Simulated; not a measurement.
Values for one crystal, relaxed and computed with PBEsol in a plane-wave PAW code; other levels are named.

```yaml
volume_per_atom: 11.09 Å³
band_gap: 1.38 eV (indirect)
Formation energy from the elements (no fitted shifts): 0.065 eV/atom
Electronic dielectric constant ε∞ (DFPT): 7.58 (xx = yy), 7.63 (zz)
hill_bulk_and_shear_moduli: 204 and 167 GPa
Poisson's ratio: 0.18
Largest static χ(2) component: 39 pm/V
```

Problem. Which compound is it?
A) Si2N2O, Cmc2_1 (Si on 8b, N on 8b, O on 4a)
B) SiC, wurtzite
C) SiRu, P2_13 (Si on 4a, Ru on 4a)
D) SiGeC2, P-4m2 (Si on 1a, C on 2g, Ge on 1c)

Solution. D, SiGeC2, P-4m2 (Si on 1a, C on 2g, Ge on 1c)

The start of the workflow was typed in or built on a structure type; neither database checked (COD, Materials Project) lists it. Whether it is the stable phase at ambient conditions was not checked. Symmetry was held in the PBEsol relaxation; of distortions, only those at the zone centre were tested. The references are the lowest solids computed at this level, not always the standard phases. Scalar-relativistic: spin–orbit coupling is off unless named, which matters more the heavier the elements.

Potentials: the earlier of the program's two PAW sets. The files were generated under PBE; for other functionals the program regenerates the frozen cores, and for LDA and PBEsol the local potential too.
